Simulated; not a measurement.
Polymorphs of TaN, each relaxed with the unnamed program at the PBEsol level (PAW):

A: NbO type (Pm-3m, rock salt with ordered vacancies on both sublattices, three TaN per cell), a = 4.2127 Å, b = 4.2127 Å, c = 4.2127 Å, α = 90.00°, β = 90.00°, γ = 90.00°

B: rock salt (Fm-3m), a = b = c = 4.375 Å, α = β = γ = 90.00°

C: P-6m2, a = 2.9239 Å, b = 2.9239 Å, c = 2.8705 Å, α = 90.00°, β = 90.00°, γ = 120.00°

D: P-62m, a = b = 5.180 Å, c = 2.894 Å, α = β = 90.00°, γ = 120.00°

Question: Rank these by energy per atom at 0 K (lowest first), as PBEsol gives it.

Answer: D (+0 meV/atom), C (+12 meV/atom), B (+302 meV/atom), A (+520 meV/atom)

Typed or built starts, not in the databases checked: A. Not the usual ambient phase: A; B; C. All cells were relaxed under the symmetry of their starts (and spin orders); stability against distortions was not tested throughout. Rows with no word on spin ran without spin polarisation. Scalar-relativistic: spin–orbit coupling is off unless named, which matters more the heavier the elements.

Energies hold the estimated change up to a 700 eV cutoff; steps of a few meV lie near the error of the meshes.

Potentials: the earlier of the program's two PAW sets. The files were generated under PBE; for other functionals the program regenerates the frozen cores, and for LDA and PBEsol the local potential too.
